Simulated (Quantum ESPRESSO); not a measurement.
Field gradients of LiHS from PBE PAW (JTH datasets; density from pw.x of a modified build of Quantum ESPRESSO, gradients reconstructed from it by a script), 30 Ha, k-mesh 4×6×3 through Γ:

```
LiHS
1.0
    6.10113     0.00000     0.00000
    0.00000     3.92342     0.00000
    0.00000     0.00000     7.83277
Li H S
4 4 4
Direct
  0.24984   0.49683   0.24852
  0.75016   0.50317   0.74852
  0.75016   0.49683   0.24852
  0.24984   0.50317   0.74852
  0.00000   0.01052   0.93413
  0.00000   0.98948   0.43413
  0.50000   0.87503   0.49904
  0.50000   0.12497   0.99904
  0.00000   0.00315   0.76280
  0.00000   0.99685   0.26280
  0.50000   0.53297   0.49959
  0.50000   0.46703   0.99959
```
The geometry is a computed Materials Project entry, not a measured one. It is LiHS in Pmc2₁; whether this form has been observed was not checked. Stability against distortions was not tested. Forces on the atoms reach 0.24 eV/Å at this level.

Vzz is the sum of three terms, each taken along its main axis: the smooth valence density, the ions (nucleus and frozen core) with the augmentation charges of all other spheres, and the all-electron minus smooth density in the atom's own sphere. The split hangs on the datasets.  Cores are frozen. Against all-electron runs on small test molecules, this scheme's |Vzz| missed by −3 to +1 % on H, −3 % on S.

```
site               smooth valence density  ions and other spheres  own sphere  Vzz (a.u.)
-----------------  ----------------------  ----------------------  ----------  ----------
H1 (atoms 5, 6)                    -0.642                   0.875           …           …
H2 (atoms 7, 8)                    -0.643                   0.876           …           …
S1 (atoms 9, 10)                    0.051                   0.073           …           …
S2 (atoms 11, 12)                   0.051                   0.073           …           …
```

Fill in the missing entries.


- H1 (atoms 5, 6), own sphere: -0.001
- H1 (atoms 5, 6), Vzz (a.u.): 0.231
- H2 (atoms 7, 8), own sphere: -0.001
- H2 (atoms 7, 8), Vzz (a.u.): 0.232
- S1 (atoms 9, 10), own sphere: 1.584
- S1 (atoms 9, 10), Vzz (a.u.): 1.708
- S2 (atoms 11, 12), own sphere: 1.586
- S2 (atoms 11, 12), Vzz (a.u.): 1.709
